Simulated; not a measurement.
CdNi3N (anti-perovskite, Pm-3m) at seven volumes, plane-wave PAW PBE, scaled uniformly. One row is withheld.

```tsv
V (Å³/atom)	P (GPa)
10.438	21.72
10.782	?
11.126	6.03
11.470	0.03
11.814	-5.01
12.158	-9.24
12.502	-12.77
```

**Question.** Fit the shown pressures and predict the withheld one.

**Answer.** P = (3/2)B₀(x^(7/2) − x^(5/2))[1 + (3/4)(B′ − 4)(x − 1)] with x = (V₀/V)^(2/3). Least squares on the six rows gives V₀ = 11.472 Å³/atom, B₀ = 183 GPa, B′ = 4.85. At V = 10.782, x = 1.0422 and P = 13.20 GPa. The run itself gave 13.19 GPa.

The workflow started from a Materials Project entry (that database holds measured and hypothetical structures alike); the Crystallography Open Database files this formula in space group No. 221, but the cells were not matched. Its standing as an ambient phase is unchecked. The PBE relaxation kept the symmetry of its start; of distortions, only those at the zone centre were tested. The run is not spin-polarised.

Potentials: the later of the program's two PAW sets.
